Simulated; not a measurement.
# Calculated with an electronic-structure code: ThTeO, relaxation

input.yaml:

```yaml
crystal:
  lattice:
    - [4.06498022, 0.0, 0.0]
    - [0.0, 4.06498022, 0.0]
    - [0.0, 0.0, 7.45180566]
  atoms:
    - { symbol: Th, position: [0.0, 0.5, 0.18] }
    - { symbol: Th, position: [0.5, 0.0, 0.82] }
    - { symbol: O, position: [0.0, 0.0, 0.0] }
    - { symbol: O, position: [0.5, 0.5, 0.0] }
    - { symbol: Te, position: [0.0, 0.5, 0.63] }
    - { symbol: Te, position: [0.5, 0.0, 0.37] }
  symmetry: { tolerance: 0.0003 }
kpoints:
  mp_grid: { grid: [6, 6, 4], shift: [0, 0, 0] }
magnetization:
  spin_polarized: false
scf:
  occupations: { method: fermi_dirac, width: 0.0156 }
  lower_state_search: "off"
hamiltonian:
  pseudopotentials: { kind: paw }
  xc: r2scan
basis:
  ecutwfc: 500
  fft_grid_basis: typed
relax:
  max_steps: 60
  cell: { p_target: 0.0 }
  f_tol: 0.03
output:
  forces: true
  stress: true
  eigenvalues: true
  bader: true
  populations: true
  elf: true
  write_potential: true
  volumetric_format: npy
  dos:
    e_range: [-12, 8]
    de: 0.05
    projected: { site_lists: { O: [O], Te: [Te], Th: [Th] } }
checkpoint:
  read: saved_state
```

Launch command:

```bash
dft run input.yaml --threads 2 --pin off --max-ram 2560MiB --backend cpu --events-out ev --progress --plain --runs-dir out
```

Origin of the cell: a database entry, scaled a little.

The saved state is a converged single point of the same cell.

Output (shortened):

```
SCF iter   1: F=-41627.793281 eV  HF=-41627.788048 eV  Δρ=1.13e-3  dr2=2.09e-4  dr2_τ=1.78e-3
SCF iter   2: F=-41627.793418 eV  HF=-41627.792773 eV  Δρ=5.90e-4  dr2=6.87e-5  dr2_τ=1.61e-4
SCF iter   3: F=-41627.793425 eV  HF=-41627.793433 eV  Δρ=1.31e-4  dr2=1.75e-5  dr2_τ=2.91e-6
SCF iter   4: F=-41627.793435 eV  HF=-41627.793433 eV  Δρ=4.10e-5  dr2=1.35e-6  dr2_τ=5.44e-7
SCF iter   5: F=-41627.793436 eV  HF=-41627.793435 eV  Δρ=1.23e-5  dr2=1.40e-7  dr2_τ=4.74e-8
SCF iter   6: F=-41627.793436 eV  HF=-41627.793436 eV  Δρ=2.96e-6  dr2=1.00e-8  dr2_τ=1.97e-9
relax step   1: F+E_penalty+E_count = -41627.793436 eV  Δ(F+E_penalty+E_count) = +0.000e0 eV  max|allowed force component| = 1.230e0 eV/Å  Δτ_max = 0.0000 Å  P = +6.369 GPa  Ω = 123.134 Å³  ( […]
relax step   2: F+E_penalty+E_count = -41627.761551 eV  Δ(F+E_penalty+E_count) = +3.188e-2 eV  max|allowed force component| = 1.515e0 eV/Å  Δτ_max = 0.1962 Å  P = -3.019 GPa  Ω = 137.271 Å³ […]
relax step   3: F+E_penalty+E_count = -41628.040108 eV  Δ(F+E_penalty+E_count) = -2.467e-1 eV  max|allowed force component| = 2.529e-1 eV/Å  Δτ_max = 0.0762 Å  P = -0.019 GPa  Ω = 130.810 Å³ […]
relax step   4: F+E_penalty+E_count = -41628.051795 eV  Δ(F+E_penalty+E_count) = -1.169e-2 eV  max|allowed force component| = 6.662e-2 eV/Å  Δτ_max = 0.0160 Å  P = +0.170 GPa  Ω = 131.325 Å³ […]
relax step   5: F+E_penalty+E_count = -41628.058136 eV  Δ(F+E_penalty+E_count) = -6.341e-3 eV  max|allowed force component| = 2.649e-2 eV/Å  Δτ_max = 0.0207 Å  P = -0.119 GPa  Ω = 132.744 Å³ […]
relax step   6: F+E_penalty+E_count = -41628.059842 eV  Δ(F+E_penalty+E_count) = -1.706e-3 eV  max|allowed force component| = 2.170e-2 eV/Å  Δτ_max = 0.0145 Å  P = -0.001 GPa  Ω = 133.425 Å³ […]
relax step   7: F+E_penalty+E_count = -41628.061648 eV  Δ(F+E_penalty+E_count) = -1.806e-3 eV  max|allowed force component| = 3.122e-2 eV/Å  Δτ_max = 0.0280 Å  P = +0.152 GPa  Ω = 134.541 Å³ […]
relax step   8: F+E_penalty+E_count = -41628.065970 eV  Δ(F+E_penalty+E_count) = -4.322e-3 eV  max|allowed force component| = 4.139e-2 eV/Å  Δτ_max = 0.0270 Å  P = +0.187 GPa  Ω = 136.068 Å³ […]
relax step   9: F+E_penalty+E_count = -41628.081552 eV  Δ(F+E_penalty+E_count) = -1.558e-2 eV  max|allowed force component| = 7.077e-2 eV/Å  Δτ_max = 0.0592 Å  P = +0.478 GPa  Ω = 139.548 Å³ […]
relax step  10: F+E_penalty+E_count = -41628.086815 eV  Δ(F+E_penalty+E_count) = -5.264e-3 eV  max|allowed force component| = 8.590e-2 eV/Å  Δτ_max = 0.0710 Å  P = +0.570 GPa  Ω = 143.631 Å³ […]
relax step  11: F+E_penalty+E_count = -41628.088870 eV  Δ(F+E_penalty+E_count) = -2.055e-3 eV  max|allowed force component| = 3.121e-2 eV/Å  Δτ_max = 0.0056 Å  P = -0.200 GPa  Ω = 144.048 Å³ […]
relax step  12: F+E_penalty+E_count = -41628.084167 eV  Δ(F+E_penalty+E_count) = +4.704e-3 eV  max|allowed force component| = 2.863e-1 eV/Å  Δτ_max = 0.0268 Å  P = +0.146 GPa  Ω = 142.709 Å³ […]
relax step  13: F+E_penalty+E_count = -41628.089407 eV  Δ(F+E_penalty+E_count) = -5.368e-4 eV  max|allowed force component| = 2.261e-3 eV/Å  Δτ_max = 0.0058 Å  P = +0.015 GPa  Ω = 143.599 Å³ […]
relax step  14: F+E_penalty+E_count = -41628.105804 eV  Δ(F+E_penalty+E_count) = -1.640e-2 eV  max|allowed force component| = 2.805e-3 eV/Å  Δτ_max = 0.0000 Å  P = +0.133 GPa  Ω = 143.599 Å³  stress off target by 3.25e-1 GPa […]
relax step  15: F+E_penalty+E_count = -41628.107917 eV  Δ(F+E_penalty+E_count) = -2.113e-3 eV  max|allowed force component| = 8.060e-3 eV/Å  Δτ_max = 0.0194 Å  P = +0.022 GPa  Ω = 145.040 Å³ […]
relax step  16: F+E_penalty+E_count = -41628.108286 eV  Δ(F+E_penalty+E_count) = -3.693e-4 eV  max|allowed force component| = 8.735e-3 eV/Å  Δτ_max = 0.0210 Å  P = +0.033 GPa  Ω = 146.371 Å³ […]
relax step  17: F+E_penalty+E_count = -41628.109106 eV  Δ(F+E_penalty+E_count) = -8.199e-4 eV  max|allowed force component| = 8.632e-3 eV/Å  Δτ_max = 0.0000 Å  P = +0.031 GPa  Ω = 146.371 Å³  stress off target by 3.87e-2 GPa […]
SCF 17 converged in 6 iterations: F = -41628.109106 eV  dr2 = 5.19e-12
basis re-selected at this cell: Δ(F+E_penalty+E_count) = -8.199e-4 eV, ΔP = -0.002 GPa vs the last step (what re-selecting the basis moved, of the pressure what is left beyond the Pulay corre […]
SCF converged after 6 iterations
Free energy (F): -41628.109106 eV
Harris-Foulkes:  -41628.109106 eV  (|F-HF|=1.46e-11)
Internal energy: -41628.109106 eV  (E = F + TS)
E sigma→0 (E₀):  -41628.109106 eV
Fermi energy:    11.630008 eV
--- Per-component energies (eV) ---
  E_band       = -550.939202
  E_kinetic    = 1168.535708
  E_local      = -4322.236211  (includes V_loc(G=0)·N_el)
  E_nonlocal   = -212.413600
  E_hartree    = 2270.965317
  E_xc         = -1126.779340
  E_vxc        = -829.377009  (∫ρ·V_xc dr)
  E_paw        = -33843.802632  (= ΣΔE_a)
  E_vpaw       = -943.721226  (= ΣTr[D̂ρ^β])
  E_aug_tail   = 0.001948  (compensation charges beyond the density's cutoff)
  E_vtau       = 46.340581  (kinetic-family band-sum trace: ∫τ·v_τ [+ j·A + Jᵃ·Aᵃ] dr)
  E_ewald      = -5563.181724
  E_core_change = 0.801428  (= ΣΔE_core)
  E_smearing   = -0.000000  (= −TS)
  Σ components = -41628.109106   (vs F -41628.109106, Δ=0.00e0)
--- Forces (eV/Å), atoms counted from 1 ---
  atom   1  Th    -0.000000     0.000000     0.008632
  atom   2  Th     0.000000     0.000000    -0.008632
  atom   3  O      0.000000     0.000000     0.000000
  atom   4  O     -0.000000     0.000000    -0.000000
  atom   5  Te    -0.000000     0.000000     0.002384
  atom   6  Te     0.000000     0.000000    -0.002384
  max |Σ_I F_I| component: 0.00e0 eV/Å
--- Stress (GPa, compression-positive) ---
        0.038662       0.000000       0.000000
        0.000000       0.038662       0.000000
        0.000000       0.000000       0.014804
  P = ⅓ Tr σ = 0.0307 GPa (0.307 kbar)
--- Relaxed structure (15 steps of the walk, 13 accepted, 2 SCFs on fresh bases) ---
  F+E_penalty+E_count = -41628.109106 eV   max|allowed force component| = 8.632e-3 eV/Å   (the final SCF, on the basis selected at the relaxed cell)
  cell:  # Å, volume = 146.3711 Å³
    - [4.040837, 0.0, 0.0]
    - [0.0, 4.040837, 0.0]
    - [0.0, 0.0, 8.964224]
  atoms:
    - { symbol: Th, position: [0.0, 0.5, 0.146624] }
    - { symbol: Th, position: [0.5, 0.0, 0.853376] }
    - { symbol: O, position: [0.0, 0.0, 0.0] }
    - { symbol: O, position: [0.5, 0.5, 0.0] }
    - { symbol: Te, position: [0.0, 0.5, 0.672349] }
    - { symbol: Te, position: [0.5, 0.0, 0.327651] }
--- Löwdin populations: 6 sites ---
  site symbol       q [e]
     0     Th     11.1558
     1     Th     11.1558
     2      O      6.5319
     3      O      6.5319
     4     Te     16.2327
     5     Te     16.2327
  spilling = 0.002339 (of n_electrons = 68.000000)
--- Bader charges: 6 sites ---
  site symbol  charge [e]  shift [e]
     0     Th      2.4490     0.0003
     1     Th      2.4490     0.0003
     2      O     -1.3826     0.0003
     3      O     -1.3826     0.0003
     4     Te     -1.0664     0.0000
     5     Te     -1.0664     0.0000
  estimated error of the sums over rays = 4.9e-4 e
```

The starting structure.

Space group P4/nmm (No. 129); the run's cell has a = 4.065 Å, b = 4.065 Å, c = 7.452 Å, α = 90.00°, β = 90.00°, γ = 90.00°. Shortest distances: O–Th 2.44 Å, O–O 2.87 Å, Te–Th 3.20 Å, O–Te 3.43 Å, Te–Te 3.47 Å.

After:

Space group P4/nmm (No. 129); the run's cell has a = 4.041 Å, b = 4.041 Å, c = 8.964 Å, α = 90.00°, β = 90.00°, γ = 90.00°. Shortest distances: O–Th 2.41 Å, O–O 2.86 Å, Te–Th 3.29 Å, O–Te 3.56 Å.

```
Free energy lowered by  : 52.6 meV/atom
Volume change           : 18.87 %
Final pressure          : 0.03 GPa
Relaxation steps listed : 17
```

Caveats: no dispersion correction, so spacings can come out too large where layers or molecules are weakly bound; no spin-orbit coupling, though heavy elements are present; the relaxation held the start's symmetry, so the end may be a saddle point.

The run took 3.7 min on 2 threads of Arm Neoverse V2, with other jobs on the host, peak memory 0.82 GiB, from a saved density.
